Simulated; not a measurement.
Polymorphs of P$_{2}$W, each relaxed with PBEsol (plane waves, PAW):

A: Cmc2_1
a = 3.149 Å, b = 11.134 Å, c = 4.955 Å, α = β = γ = 90.00°

| atom | site | symmetry | x | y | z |
|---|---|---|---|---|---|
| P | 4a | m.. | 0.0000 | 0.0701 | 0.8828 |
| P | 4a | m.. | 0.0000 | 0.2030 | 0.2006 |
| W | 4a | m.. | 0.0000 | 0.5931 | 0.4997 |

B: C2/m
a = 8.4570 Å, b = 3.1478 Å, c = 7.4501 Å, α = 90.00°, β = 119.23°, γ = 90.00°

```json
[
 {"atom": "P", "site": "4i", "symmetry": "m", "x": "0.1386", "y": "0.0000", "z": "0.0246"},
 {"atom": "P", "site": "4i", "symmetry": "m", "x": "0.3987", "y": "0.0000", "z": "0.6006"},
 {"atom": "W", "site": "4i", "symmetry": "m", "x": "0.1576", "y": "0.0000", "z": "0.7062"}
]
```

Task: Order them by energy per atom at 0 K (lowest first) at the level PBEsol.

Result: A (+0 meV/atom), B (+7 meV/atom)

Standing as an ambient phase not checked: A; B. All cells were relaxed under the symmetry of their starts (and spin orders); stability against distortions was not tested throughout. Rows with no word on spin ran without spin polarisation. Spin–orbit coupling is left out wherever it is not named.

Energies hold the estimated change up to a 700 eV cutoff; steps of a few meV lie near the error of the meshes.

Potentials: the earlier of the program's two PAW sets. The files were generated under PBE; for other functionals the program regenerates the frozen cores, and for LDA and PBEsol the local potential too.
